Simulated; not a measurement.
In plane-wave PAW PBE, CaSi$_{3}$Ir in the tetragonal phase (I4mm; Ca on 2a, Si on 2a, Si on 4b, Ir on 2a) relaxes to a = 4.216 Å, c = 9.900 Å. Against the elements it lies at -0.63 eV/atom, with no fitted shifts.

Electronic character: metallic (no gap).

An equation-of-state fit gives a bulk modulus of 109 GPa. Bader charges are Ca +1.36, Si -0.15 to +0.47, Ir -2.14 e.

The first step of the workflow began from a Materials Project structure, measured or hypothetical; the Crystallography Open Database copy checked does not list it. Whether it is the stable phase at ambient conditions was not checked. Symmetry was held in the PBE relaxation; its stability against distortions is not shown here. No spin polarisation was allowed. The references are the lowest solids computed at this level, not always the standard phases. Spin–orbit coupling is left out wherever it is not named.

Potentials: the later of the program's two PAW sets.
